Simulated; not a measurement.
CaB₂C₂:
```
CELL_PARAMETERS angstrom
     -2.66778     2.66778     3.71089
      2.66778    -2.66778     3.71089
      2.66778     2.66778    -3.71089
ATOMIC_POSITIONS crystal
  Ca 0.75000 0.75000 0.00000
  Ca 0.25000 0.25000 0.00000
  B  0.36117 0.86117 0.22233
  B  0.63883 0.13883 0.77767
  B  0.86117 0.63883 0.50000
  B  0.13883 0.36117 0.50000
  C  0.65931 0.84069 0.50000
  C  0.34069 0.15931 0.50000
  C  0.84069 0.34069 0.18137
  C  0.15931 0.65931 0.81863
```

Relaxed with HSE06. Special points in fractions of this cell's reciprocal vectors: Γ (0.000, 0.000, 0.000); X (0.000, 0.000, 0.500); P (0.250, 0.250, 0.250); N (0.000, 0.500, 0.000); M (0.500, 0.500, -0.500); S (0.379, 0.621, -0.379); S0 (-0.379, 0.379, 0.379); R (-0.258, 0.258, 0.500); G (0.500, 0.500, -0.258).

Task: List the band energies nearest the valence-band maximum at these points for plane-wave PAW HSE06.

Result: In eV from the valence-band maximum; about four levels below and three above (degenerate sets whole), none deeper than 8.9 eV; points with the same levels are listed once.

```json
[
 {"k": "Γ", "below": "-1.85 -1.85 -0.94 -0.70 -0.70", "above": "2.42 3.76 4.72 4.72"},
 {"k": "X", "below": "-3.03 -2.59 -2.25 -0.43", "above": "3.53 3.53 5.82"},
 {"k": "P", "below": "-2.42 -2.42 -1.90 -1.90", "above": "4.38 4.38 4.93 4.93"},
 {"k": "N", "below": "-2.02 -2.02 -0.75 -0.75", "above": "2.58 2.58 5.41 5.41"},
 {"k": "M", "below": "-0.87 -0.83 -0.83 -0.63", "above": "1.08 4.08 4.90 4.90"},
 {"k": "S", "below": "-1.39 -1.03 -0.99 -0.63", "above": "2.04 3.58 4.48"},
 {"k": "R", "below": "-2.34 -1.16 -1.10 -0.90", "above": "2.95 4.05 4.76"}
]
```

Space group I4/mcm. The workflow started from a Materials Project entry (that database holds measured and hypothetical structures alike); the Crystallography Open Database copy checked does not list it. With B and C taken as one species the cell has the higher symmetry P4/mmm, so it may be an ordered model of a mixed-site phase. Whether it is the stable phase at ambient conditions was not checked. The cell was relaxed with HSE06 under the symmetry of its start; whether a distortion lowers the energy is not shown. The hybrid was solved on a coarse mesh, the path and, where they were found, the r²SCAN edge points; its band edges are the extreme levels among these.

Potentials: the later of the program's two PAW sets.
